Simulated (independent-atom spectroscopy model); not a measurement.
# X-ray reflectivity of MoS₂ / Al₂O₃

Calculated: specular X-ray reflectivity by Parratt recursion with Névot-Croce roughness and Henke factors; no beam divergence or background; θ is the grazing angle of incidence, not 2θ. Photon energy 8047.8 eV; layers from the top.

```csv
layer,density (g/cm³),thickness (nm),roughness of its top (nm)
MoS₂,4.5,17.9,0.26
Al₂O₃,3.95,substrate,0.96
```

(θ (°), log₁₀ R): (0.100, -0.02), (0.150, -0.03), (0.200, -0.04), (0.250, -0.07), (0.300, -0.38), (0.350, -0.98), (0.400, -1.49), (0.450, -1.68), (0.500, -1.88), (0.550, -2.16), (0.600, -2.38), (0.650, -2.48), (0.700, -2.59), (0.750, -2.76), (0.800, -2.93), (0.850, -3.04), (0.900, -3.10), (0.950, -3.20), (1.000, -3.34), (1.050, -3.45), (1.100, -3.52), (1.150, -3.58), (1.200, -3.67), (1.250, -3.77), (1.300, -3.86), (1.350, -3.92), (1.400, -3.98), (1.450, -4.05), (1.500, -4.14), (1.550, -4.20), (1.600, -4.26), (1.650, -4.32), (1.700, -4.39), (1.750, -4.45), (1.800, -4.51), (1.850, -4.57), (1.900, -4.62), (1.950, -4.68), (2.000, -4.74), (2.050, -4.80), (2.100, -4.85), (2.150, -4.90), (2.200, -4.96), (2.250, -5.01), (2.300, -5.06), (2.350, -5.11), (2.400, -5.16), (2.450, -5.22), (2.500, -5.27), (2.550, -5.31), (2.600, -5.36), (2.650, -5.41), (2.700, -5.46), (2.750, -5.51), (2.800, -5.56), (2.850, -5.61), (2.900, -5.65), (2.950, -5.70), (3.000, -5.75), (3.050, -5.79)

The reflectivity stays below one half from 0.3° on. Away from its ends the grid shows no minima deeper than 0.02 in log₁₀ R, and log₁₀ R is -5.8 at 3.05°.
